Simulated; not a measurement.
Hf:
```xyz
1
Lattice="2.9158 0.0000 0.0000 -1.4579 2.5252 0.0000 0.0000 0.0000 26.0000" Properties=species:S:1:pos:R:3 pbc="T T F"
Hf     0.0000     0.0000    13.0000
```
The run is spin-polarised; the unstrained layer has a small moment of about 0.25 μB on the atom.
Free-standing layer in the xy plane with vacuum along z and no interaction between images.

In-plane strain on the r²SCAN+D4-relaxed layer, atoms relaxed; r²SCAN+D4 in a plane-wave PAW code. Strained cells keep their symmetry and size, so buckling under compression is not allowed; words on stability below refer to the unstrained layer. The moment is 0.24 μB at 2 / 2 but 1.31 μB at 4 / 4, so the last row belongs to another magnetic state and does not continue the others smoothly.

```tsv
strain x / y (%)	ΔE (meV/atom)	tension xx (N/m)	tension yy (N/m)	work function (eV)
-4 / -4	?	?	?	?
-2 / -2	?	?	?	?
-1 / 0	1.5	-0.66	-0.36	4.57
0 / 0	0.0	0.00	0.00	4.55
1 / 0	1.6	0.69	0.33	4.54
2 / 2	18.3	1.90	1.90	4.50
4 / 4	58.5	1.63	1.63	4.29
```

Task: Complete the blanks.

Result: 
- -4 / -4, ΔE (meV/atom): 75.6
- -4 / -4, tension xx (N/m): -4.43
- -4 / -4, tension yy (N/m): -4.43
- -4 / -4, work function (eV): 4.68
- -2 / -2, ΔE (meV/atom): 18.4
- -2 / -2, tension xx (N/m): -2.03
- -2 / -2, tension yy (N/m): -2.03
- -2 / -2, work function (eV): 4.62

Space group P6/mmm (flat triangular-type). The layer was typed in or built on a layer type; whether it exists free-standing was not checked. It is flat by the symmetry kept. Symmetry was held in the r²SCAN+D4 relaxation; whether a distortion lowers the energy is not shown. Magnetic state: ferromagnetic, the only order run, not a proven ground state. The cell computed holds one magnetic atom, so no antiferromagnetic order was within reach. Other orbital occupations within this spin state were not tried. The pairwise dispersion correction was not fitted to metals. Scalar-relativistic: spin–orbit coupling is off unless named, which matters more the heavier the elements.

Potentials: the later of the program's two PAW sets.
